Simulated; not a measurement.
GaAs:
```xyz
2
Lattice="4.0444 0.0000 0.0000 -2.0222 3.5025 0.0000 0.0000 0.0000 27.0000" Properties=species:S:1:pos:R:3 pbc="T T F"
Ga     0.0000     2.3350    13.7892
As     2.0222     1.1675    13.2108
```
Free-standing layer in the xy plane with vacuum along z and no interaction between images.

Relaxed with PBE.

Problem. All from PBE (plane waves, PAW), unless another level is named. Give the hole effective mass, in the valley at K.

Solution. 0.58 mₑ.

Problem. Next, the band gap?

Solution. 1.11 eV (indirect).

Space group P3m1 (buckled honeycomb). The layer was typed in or built on a layer type; whether it exists free-standing was not checked. The PBE relaxation kept the symmetry of its start; whether a distortion lowers the energy is not shown. Scalar-relativistic: spin–orbit coupling is off unless named, which matters more the heavier the elements.

Potentials: the later of the program's two PAW sets.
